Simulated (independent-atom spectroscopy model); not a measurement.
## Ion backscattering of CeBe₁₃

Material: CeBe₁₃, density 3.118 g/cm³ (from a DFT-relaxed cell). Simulated ion backscattering from a thin film (Rutherford cross sections with L'Ecuyer screening, mean atomic weights, no energy loss or resonances); ideal resolution, and atoms about as light as the ion give no peak.

Input settings:

```yaml
task: "rbs"
elements: ["Ce", "Be"]
counts: [1, 13]
density: 3.118   # g/cm^3
ion: "He"
ion_energy: 2.0   # MeV
scattering_angle: 165   # deg
```

Conditions: 2 MeV ⁴He ions, scattering angle 165°.

```
energy (keV)  assignment  relative intensity  kinematic factor  cross section (b/sr)
         305          Be                 4.1            0.1527                0.0140
        1787          Ce               100.0            0.8937                  4.45
```
